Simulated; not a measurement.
Given:

NaCuO$_{2}$:
```yaml
crystal:
  lattice:
    - [3.19397, 1.36458, 0.00000]
    - [-3.19397, 1.36458, 0.00000]
    - [-3.10713, 0.00000, 5.22241]
  atoms:
    - { symbol: Na, position: [0.00000, 0.00000, 0.50000] }
    - { symbol: Cu, position: [0.00000, 0.00000, 0.00000] }
    - { symbol: O, position: [0.56814, 0.43186, 0.22702] }
    - { symbol: O, position: [0.43186, 0.56814, 0.77298] }
```

This is the r²SCAN-relaxed structure.

**Question.** All from r²SCAN (plane waves, PAW), unless another level is named. Predict the bulk modulus (Birch–Murnaghan fit).

**Answer.** 56.8 GPa.

**Question.** Next, the highest zone-centre frequency (without LO–TO term)?

**Answer.** 675 cm^-1.

Space group C2/m. The first step of the workflow began from a Materials Project structure, measured or hypothetical; the Crystallography Open Database files this formula in space group No. 12, but the cells were not matched. Whether it is the stable phase at ambient conditions was not checked. The cell was relaxed with r²SCAN under the symmetry of its start; of distortions, only those at the zone centre were tested. No spin polarisation was allowed. No Hubbard U is applied.

Potentials: the later of the program's two PAW sets.
